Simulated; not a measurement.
Monolayer MoN4Si2 (MA2Z4 (prismatic core, outer Z over the empty site)-type, P-6m2 in the vacuum cell, 7 atoms) under equal strain ε along x and y, atoms relaxed, the unnamed program at the PBE level (PAW). Strained cells keep size and symmetry, so buckling is not allowed; words on stability below refer to the unstrained layer.

| ε (%) | tension xx (N/m) | gap on the k-mesh (eV) |
|---|---|---|
| -4 | -32.04 | 2.66 |
| -2 | -14.79 | 2.22 |
| 0 | 0.01 | 1.73 |
| 2 | 12.55 | 1.31 |
| 4 | ? | ? |

Question: Fit the shown tensions and predict the withheld one.

Answer: A parabola gives σ = 0.04 + 684.0ε + (-2944)ε² N/m, whose slope estimates C11 + C12. At ε = 0.04 that is 22.69 N/m. The run itself gave 23.02 N/m.

Question: Do the same for the gap, with a straight line.

Answer: E_g = 1.75 + (-22.70)ε eV gives 0.84 eV. The run gave 0.97 eV, so a line does not hold over the range.

The layer was typed in or built on a layer type; whether it exists free-standing was not checked. The cell was relaxed with PBE under the symmetry of its start; its stability against distortions is not shown here. The run is not spin-polarised. Scalar-relativistic: spin–orbit coupling is off unless named, which matters more the heavier the elements.

Potentials: the later of the program's two PAW sets.
